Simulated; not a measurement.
This run works on a generated trial structure, not on a known crystal.

Input and command of a plane-wave DFT calculation:

```yaml
crystal:
  lattice:
    - [4.2001093636, -0.0022997819, 0.017572204]
    - [0.0020473558, 5.4897318628, 0.0211126934]
    - [2.0702215759, 2.6915446462, 6.2268167553]
  atoms:
    - { symbol: Pr, position: [0.5, 0.0, 0.0] }
    - { symbol: Cl, position: [0.5, 0.5, 0.0] }
    - { symbol: Cl, position: [0.1442073176, 0.1432150702, 0.7109282888] }
    - { symbol: Cl, position: [0.8557926824, 0.8567849298, 0.2890717112] }
basis:
  ecutwfc: 660
kpoints:
  mp_grid: { grid: [6, 6, 4] }
hamiltonian:
  xc: pbe
  pseudopotentials:
    kind: paw
    paw: { Pr: "pseudopotentials/pbe/nc/lanthanide_3plus/Pr.nc.paw" }
scf:
  occupations: { method: gaussian, width: 0.02 }
output:
  forces: true
  stress: true
  eigenvalues: true
relax:
  adjacent_minimum: "off"
  f_tol: 0.01
  max_steps: 30
  cell: { stress_tol: 0.1, fix: [volume] }
```

```bash
dft run input.yaml --threads 1 --pin off --max-ram 2816MiB --backend cpu --events-out ev --progress --plain --runs-dir out
```

Processor: Arm Neoverse V1, 1 thread, on a host shared with other jobs.

Q: Estimate time, memory and problem size.

A: About 2.1 min, peak memory 0.64 GiB. It solves 20 bands at 76 k points (after reduction by symmetry) with about 5505 plane waves, in 27 SCF iterations over 5 ionic steps.

With its 4f electrons in the core of a norm-conserving potential, the lanthanide is trivalent by construction, without f bands, f moments or other valences.
